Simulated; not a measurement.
Task: Each is relaxed and computed with HSE06 (plane waves, PAW). Which alone has a direct gap?
(A) BeS, wurtzite
(B) SnS, MnP type (Pnma, Sn on 4c, S on 4c)
(C) MgS, P4_2/mmc (Mg on 2c, S on 2e)
(D) PbS, NiAs type

Result: D, PbS, NiAs type. PbS: gap 0.30 eV (direct); BeS: gap 4.62 eV (indirect); SnS: gap 0.85 eV (indirect); MgS: gap 2.02 eV (indirect). Constructed cells (a structure type filled with these elements, in neither database checked): PbS, NiAs type; BeS, wurtzite; MgS, P4_2/mmc (Mg on 2c, S on 2e). None of the four is its compound's usual ambient phase; the SnS cell is a generated one of MnP type, not the layered Pnma phase found in nature. All cells were relaxed under the symmetry of their starts (and spin orders); stability against distortions was not tested throughout. Scalar-relativistic: spin–orbit coupling is off unless named, which matters more the heavier the elements: with it, the gap of this PbS cell falls to 0.09 eV.

Potentials: the later of the program's two PAW sets.
